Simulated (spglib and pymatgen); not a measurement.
# ScAs: one structure

```
CELL_PARAMETERS angstrom
      0.00000     2.74112     2.74112
      2.74112     0.00000     2.74112
      2.74112     2.74112     0.00000
ATOMIC_POSITIONS crystal
  Sc 0.00000 0.00000 0.00000
  As 0.50000 0.50000 0.50000
```

### Question
Compute the reciprocal basis b1, b2, b3 (a_i·b_j = 2π δ_ij).

### Answer
rows in 1/Å:
```
-1.1461   1.1461   1.1461
 1.1461  -1.1461   1.1461
 1.1461   1.1461  -1.1461
```

Zone volume 6.022 Å⁻³.

### Question
Reduce the Γ-centred 10×10×10 Monkhorst–Pack mesh by symmetry and time reversal: how many points are left?

### Answer
47 of 1000.

Coordinates from mp-2052 of the Materials Project (computed, not measured). (spglib and pymatgen; tolerance 0.01 Å.)
